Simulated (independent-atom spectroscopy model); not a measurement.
Ir₃Se₈: microprobe k-ratios

Material: Ir₃Se₈, density 9.182 g/cm³ (from a DFT-relaxed cell). k-ratios are calculated against notional pure-element standards by Monte Carlo with 8000 tracks; absorption is included, secondary fluorescence is not, and H to Be give no line.

Beam 5 keV at normal incidence, take-off angle 40°.

```tsv
line	mass share (%)	k-ratio	k / mass fraction	escaping fraction	mean depth (nm)
Ir Mα	47.7	0.394	0.83	0.92	29
Se Lα	52.3	0.566	1.08	0.93	33
```

Run: 0.16 s of CPU time on 1 thread of Intel(R) Xeon(R) Processor @ 2.60GHz (shared host), peak memory 0.87 GiB. The time includes the standards where they had not yet been cached.
